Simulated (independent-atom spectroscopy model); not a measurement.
## X-ray reflectivity of MoS₂ / Cr / Si

Simulated: specular X-ray reflectivity by Parratt recursion with Névot-Croce roughness and Henke factors; no beam divergence or background; θ is the grazing angle of incidence, not 2θ. Photon energy 10000 eV; layers from the top.

```
layer  density (g/cm³)  thickness (nm)  roughness of its top (nm)
 MoS₂             5.03            2.12                       0.34
   Cr              6.9            7.31                       0.38
   Si             2.33       substrate                       0.44
```

| θ (°) | log₁₀ R |
| --- | --- |
| 0.1 | -0.02 |
| 0.15 | -0.03 |
| 0.2 | -0.09 |
| 0.25 | -0.20 |
| 0.3 | -0.39 |
| 0.35 | -0.71 |
| 0.4 | -1.21 |
| 0.45 | -2.02 |
| 0.5 | -3.47 |
| 0.55 | -2.55 |
| 0.6 | -2.32 |
| 0.65 | -2.38 |
| 0.7 | -2.64 |
| 0.75 | -3.12 |
| 0.8 | -4.16 |
| 0.85 | -4.11 |
| 0.9 | -3.50 |
| 0.95 | -3.35 |
| 1 | -3.43 |
| 1.05 | -3.71 |
| 1.1 | -4.32 |
| 1.15 | -6.08 |
| 1.2 | -4.39 |
| 1.25 | -3.97 |
| 1.3 | -3.84 |
| 1.35 | -3.88 |
| 1.4 | -4.06 |
| 1.45 | -4.41 |
| 1.5 | -4.93 |
| 1.55 | -4.99 |
| 1.6 | -4.62 |
| 1.65 | -4.42 |
| 1.7 | -4.39 |
| 1.75 | -4.48 |
| 1.8 | -4.69 |
| 1.85 | -5.05 |
| 1.9 | -5.50 |
| 1.95 | -5.54 |
| 2 | -5.28 |
| 2.05 | -5.15 |
| 2.1 | -5.16 |
| 2.15 | -5.30 |
| 2.2 | -5.59 |
| 2.25 | -6.08 |
| 2.3 | -6.65 |
| 2.35 | -6.35 |
| 2.4 | -6.06 |
| 2.45 | -5.98 |
| 2.5 | -6.08 |
| 2.55 | -6.33 |
| 2.6 | -6.81 |
| 2.65 | -7.26 |
| 2.7 | -6.88 |
| 2.75 | -6.58 |
| 2.8 | -6.47 |
| 2.85 | -6.51 |
| 2.9 | -6.67 |
| 2.95 | -6.91 |
| 3 | -7.13 |
| 3.05 | -7.11 |

The reflectivity stays below one half from 0.3° on. Away from its ends the grid shows 7 minima deeper than 0.02 in log₁₀ R, and log₁₀ R is -7.1 at 3.05°.
